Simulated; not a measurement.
MgSe (wurtzite, P6_3mc), plane-wave PAW LDA, all energies at zero smearing, with the estimated change up to a 700 eV cutoff added, with one set of potentials and settings (totals compare only within such a set). Cell of 4 atoms (2 Mg, 2 Se): -14574.709 eV.

| element | reference phase | E (eV/atom) |
|---|---|---|
| Mg | P6_3/mmc, 2 atoms in the cell | -1901.6042 |
| Se | P3_121, 3 atoms in the cell | -5383.2666 |

Formation energy per atom, worked out: (-14574.709 − 2×(-1901.6042) − 2×(-5383.2666))/4 = -1.242 eV/atom (-120 kJ per mol of atoms), at 0 K, without zero-point energy or fitted corrections.

The first step of the workflow began from a Materials Project structure, measured or hypothetical; the Crystallography Open Database copy checked does not list it. COD files the formula under space group No. 225. Its standing as an ambient phase is unchecked. The LDA relaxation kept the symmetry of its start; its stability against distortions is not shown here. The references are the lowest solids computed at this level, not always the standard phases.

Potentials: the earlier of the program's two PAW sets. The files were generated under PBE; for other functionals the program regenerates the frozen cores, and for LDA and PBEsol the local potential too.
